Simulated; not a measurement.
Q: ScRu (CsCl type, Pm-3m) is relaxed with PBE in a plane-wave PAW code. What lattice parameters of the conventional cell result?

A: a = 3.211 Å.

The workflow started from an entry of the Crystallography Open Database (COD). Its standing as an ambient phase is unchecked. Symmetry was held in the PBE relaxation; whether a distortion lowers the energy is not shown. No spin polarisation was allowed.

Potentials: the later of the program's two PAW sets.
